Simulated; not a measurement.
Input:

Input:
```yaml
crystal:
  lattice:
    - [5.1537427136, 0.0, 0.0]
    - [-2.5768713568, 4.4632721146, 0.0]
    - [0.0, 0.0, 3.8393439448]
  atoms:
    - { symbol: La, position: [0.0, 0.0, 0.0] }
    - { symbol: Ga, position: [0.3333333333, 0.6666666667, 0.0] }
    - { symbol: Ni, position: [0.6666666667, 0.3333333333, 0.0] }
    - { symbol: Ni, position: [0.9934894982, 0.4967447491, 0.5] }
    - { symbol: Ni, position: [0.5032552509, 0.0065105018, 0.5] }
    - { symbol: Ni, position: [0.5032552509, 0.4967447491, 0.5] }
kpoints:
  mp_grid: { grid: [9, 9, 11] }
hamiltonian:
  xc: r2scan
  pseudopotentials: { paw: { folder: ./paw }, kind: paw }
scf:
  occupations: { method: gaussian, width: 0.1 }
relax:
  f_tol: 0.01
  max_steps: 60
  cell: { stress_tol: 0.015 }
output: { eigenvalues: true }
```

Output (shortened):

```
Pseudopotential: La, paw, valence charge 11
Pseudopotential: Ga, paw, valence charge 13
Pseudopotential: Ni, paw, valence charge 18
Functional definition: r2SCAN
Crystal: 6 atoms, lattice volume = 88.315 Å³
Basis set: ecut = 500 eV, 2235 PW (Γ), exchange–correlation on 160×160×120 points (64 copies of the dense FFT grid, shifted against one another)
Bands: 58, of which v1, the nominal top of the filled ones, is band 48 counted from 1 (47 counted from 0)
Symmetry: 12 space group operations
Space group: P-6m2 (ITA 187), of the structure as read, at distance tolerance 4.5e-5 Å
k-points: 72 of 891 (time reversal used)
SCF 1 converged in 15 iterations: F = -33438.555402 eV  dr2 = 1.16e-8
relax step   1: F+E_penalty+E_count = -33438.55540188 eV  Δ(F+E_penalty+E_count) = +0.000e0 eV  max|allowed force component| = 5.759e-4 eV/Å  Δτ_max = 0.0000 Å  P = +0.009 GPa  Ω = 88.315 Å³  (15 SCF iters, dr2 threshold 1.00e-7 eV, accepted)
Crystal: 6 atoms, lattice volume = 88.273 Å³
SCF 2 converged in 7 iterations: F = -33438.555570 eV  dr2 = 9.55e-8
relax step   2: F+E_penalty+E_count = -33438.55557026 eV  Δ(F+E_penalty+E_count) = -1.684e-4 eV  max|allowed force component| = 1.500e-3 eV/Å  Δτ_max = 0.0001 Å  P = +0.055 GPa  Ω = 88.273 Å³  energy of the carried Pulay correction = +2.588e-5 eV  (7 SCF …
Crystal: 6 atoms, lattice volume = 88.310 Å³
SCF 3 converged in 8 iterations: F = -33438.555574 eV  dr2 = 4.59e-8
relax step   3: F+E_penalty+E_count = -33438.55557414 eV  Δ(F+E_penalty+E_count) = -3.885e-6 eV  max|allowed force component| = 9.612e-4 eV/Å  Δτ_max = 0.0001 Å  P = -0.016 GPa  Ω = 88.310 Å³  energy of the carried Pulay correction = +3.128e-7 eV  (8 SCF …
Crystal: 6 atoms, lattice volume = 88.299 Å³
SCF 4 converged in 8 iterations: F = -33438.555582 eV  dr2 = 3.06e-10
relax step   4: F+E_penalty+E_count = -33438.55558230 eV  Δ(F+E_penalty+E_count) = -8.155e-6 eV  max|allowed force component| = 3.145e-4 eV/Å  Δτ_max = 0.0001 Å  P = +0.002 GPa  Ω = 88.299 Å³  energy of the carried Pulay correction = +7.756e-6 eV  (8 SCF …
Crystal: 6 atoms, lattice volume = 88.299 Å³
SCF 5 converged in 8 iterations: F = -33438.555578 eV  dr2 = 7.61e-13
relax step   5: F+E_penalty+E_count = -33438.55557831 eV  Δ(F+E_penalty+E_count) = +3.988e-6 eV  max|allowed force component| = 3.143e-4 eV/Å  Δτ_max = 0.0000 Å  P = +0.002 GPa  Ω = 88.299 Å³  stress off target by 1.62e-3 GPa  SCF on the basis re-selected at …
SCF converged after 8 iterations
Free energy (F): -33438.555578 eV
Harris-Foulkes:  -33438.555578 eV  (|F-HF|=7.28e-12)
Internal energy: -33438.537053 eV  (E = F + TS)
E sigma→0 (E₀):  -33438.546315 eV
Entropy (-TS):   -0.018526 eV (-3.088 meV/atom)
Fermi energy:    15.447311 eV
--- Per-component energies (eV) ---
  E_band       = -1363.295852
  E_kinetic    = 1665.320360
  E_local      = -15996.465986  (includes V_loc(G=0)·N_el)
  E_nonlocal   = -459.298793
  E_hartree    = 8629.010183
  E_xc         = -629.893496
  E_vxc        = -860.914457  (∫ρ·V_xc dr)
  E_paw        = -14128.362162  (= ΣΔE_a)
  E_vpaw       = -3024.965221  (= ΣTr[D̂ρ^β])
  E_aug_tail   = 0.001963  (compensation charges beyond the density's cutoff)
  E_vtau       = 55.005847  (kinetic-family band-sum trace: ∫τ·v_τ [+ j·A + Jᵃ·Aᵃ] dr)
  E_ewald      = -12517.064010
  E_core_change = -1.785112  (= ΣΔE_core)
  E_smearing   = -0.018526  (= −TS)
  E_closure    = 0.000000  (closes the sum)
  Σ components = -33438.555578   (vs F -33438.555578, Δ=0.00e0)
--- Forces (eV/Å), atoms counted from 1 ---
  atom   1  La     0.00000000     0.00000000     0.00000000
  atom   2  Ga     0.00000000     0.00000000     0.00000000
  atom   3  Ni     0.00000000     0.00000000     0.00000000
  atom   4  Ni     0.00027223     0.00015717     0.00000000
  atom   5  Ni     0.00000000    -0.00031434     0.00000000
  atom   6  Ni    -0.00027223     0.00015717     0.00000000
  max |Σ_I F_I| component: 5.32e-17 eV/Å
--- Stress (GPa, compression-positive) ---
        0.001616       0.000000       0.000000
        0.000000       0.001616       0.000000
        0.000000       0.000000       0.001436
  P = ⅓ Tr σ = 0.0016 GPa (0.016 kbar)
--- Band table (eV; the first three rows and the last of 72) ---
  k-point 0: bands = ["-91.1374", "-91.1243", "-91.1243", "-91.0187", "-50.1484", "-50.1341", "-50.0793", "-50.0793", "-50.0499", "-50.0499", "-49.9600", "-49.9421", "-49.9421", "-49.9104", "-49.8771", "-49.8771", "-17.7560", "-1.3503", "-1.3503", "-0.8404", …
  k-point 1: bands = ["-91.1373", "-91.1243", "-91.1243", "-91.0189", "-50.1532", "-50.1281", "-50.0806", "-50.0806", "-50.0491", "-50.0491", "-49.9614", "-49.9421", "-49.9421", "-49.9104", "-49.8765", "-49.8765", "-17.7517", "-1.3449", "-1.3449", "-0.8994", …
  k-point 2: bands = ["-91.1369", "-91.1243", "-91.1243", "-91.0193", "-50.1602", "-50.1175", "-50.0840", "-50.0840", "-50.0474", "-50.0474", "-49.9651", "-49.9421", "-49.9421", "-49.9104", "-49.8749", "-49.8749", "-17.7402", "-1.3304", "-1.3304", "-1.0533", …
  k-point 71: bands = ["-91.1314", "-91.1285", "-91.1243", "-91.0206", "-50.1423", "-50.0980", "-50.0932", "-50.0872", "-50.0763", "-50.0349", "-49.9706", "-49.9509", "-49.9328", "-49.9253", "-49.8700", "-49.8697", "-17.6981", "-1.4785", "-1.3276", "-1.2884", …
--- Relaxed structure (4 steps of the walk, 4 accepted, 1 SCFs on fresh bases) ---
  F+E_penalty+E_count = -33438.55557831 eV   max|allowed force component| = 3.143e-4 eV/Å   (the final SCF, on the basis selected at the relaxed cell)
  cell:  # Å, volume = 88.2991 Å³
    - [5.149163223568155, 0.0, 0.0]
    - [-2.5745816117840774, 4.459306159842593, 0.0]
    - [0.0, 0.0, 3.8454952323093057]
  atoms:
    - { symbol: La, position: [0.0, 0.0, 0.0] }
    - { symbol: Ga, position: [0.33333333333333337, 0.6666666666666669, 0.0] }
    - { symbol: Ni, position: [0.6666666666666667, 0.33333333333333337, 0.0] }
    - { symbol: Ni, position: [0.993553091083444, 0.496776545541722, 0.5] }
    - { symbol: Ni, position: [0.503223454458278, 0.006446908916556034, 0.5] }
    - { symbol: Ni, position: [0.5032234544582779, 0.496776545541722, 0.5] }
```

Cost: about 10 core-minutes (a rough figure) on shared cores.

The first step of the workflow began from a Materials Project structure, measured or hypothetical; the Crystallography Open Database copy checked does not list it. With Ga and Ni taken as one species the cell has the higher symmetry P6/mmm, so it may be an ordered model of a mixed-site phase. Its standing as an ambient phase is unchecked. The r²SCAN relaxation kept the symmetry of its start; whether a distortion lowers the energy is not shown. No spin polarisation was allowed. Scalar-relativistic: spin–orbit coupling is off unless named, which matters more the heavier the elements.

Potentials: the earlier of the program's two PAW sets. The files were generated under PBE; for other functionals the program regenerates the frozen cores, and for LDA and PBEsol the local potential too.

The program is a plane-wave DFT code.
